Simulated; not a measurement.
Q: NaHO in space group P2_1/m (No. 11; Na on 2e, H on 2e, O on 2e) is relaxed with PBE (plane waves, PAW). What lattice parameters of the conventional cell result?

A: a = 3.437 Å, b = 3.423 Å, c = 6.040 Å, β = 106.5°.

Q: Give the free coordinates with the occupied sites.

A: In one choice of origin and axes:

| atom | site | symmetry | x | y | z |
|---|---|---|---|---|---|
| Na | 2e | m | 0.3364 | 0.7500 | 0.1735 |
| H | 2e | m | 0.0519 | 0.7500 | 0.6031 |
| O | 2e | m | 0.8642 | 0.2500 | 0.2294 |

Q: Is it a metal or does it have a gap at this level?

A: A gap of 2.84 eV, direct.

The first step of the workflow began from a Materials Project structure, measured or hypothetical; the Crystallography Open Database files this formula in space group No. 11, but the cells were not matched. Its standing as an ambient phase is unchecked. The cell was relaxed with PBE under the symmetry of its start; whether a distortion lowers the energy is not shown.

Potentials: the later of the program's two PAW sets.
